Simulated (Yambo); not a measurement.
Yambo run on AlH₃ (space group R-3c, No. 167). The wavefunctions are norm-conserving PBEsol (Quantum ESPRESSO, 72 Ry, no spin-orbit coupling) ones on a 4×4×4 mesh (6 occupied bands); a = b = c = 4.660 Å, α = β = γ = 56.45°.

Yambo input:

```
rim_cut
gw0
dyson
el_el_corr
HF_and_locXC
ppa
em1d
RandQpts= 1000000
RandGvec= 1 Ry
EXXRLvcs= 72 Ry
VXCRLvcs= 288 Ry
Chimod= "HARTREE"
% BndsRnXp
 1 | 143 |
%
NGsBlkXp= 10 Ry
% LongDrXp
 1.0 | 1.0 | 1.0 |
%
PPAPntXp= 40 eV
% GbndRnge
 1 | 143 |
%
GTermKind= "BG"
DysSolver= "n"
ExtendOut
% QPkrange
 1 | 1 | 6 | 7 |
 4 | 4 | 6 | 6 |
%
```

k points by index: 1 = Γ, 4 = (0, 0.25, 0.25).

Resulting energies as the program prints them:

```
#    K-point    Band    Eo [eV]    E [eV]    E-Eo [eV]    Vxc [eV]    Vnlxc [eV]    Sc|Eo [eV]    Sc|E [eV]    dSc/dw|Eo [eV]    Re(Z)    Im(Z)
#
    1    6    -0.038541    -1.465210    -1.426669    -11.80786    -15.29431    1.686723    2.059782    -7.114838    0.792726    -0.001494
    1    7    2.354464    2.885041    0.530576    -9.578412    -5.459949    -3.465980    -3.587886    -6.250849    0.813195    -0.001339
    4    6    0.000000    -1.386126    -1.386126    -11.59183    -14.94502    1.607485    1.967066    -7.058392    0.794032    -0.001494
```
(The two width columns are left out.) Convergence of these settings isn't established.

Geometry of the Materials Project entry, not relaxed at this level.
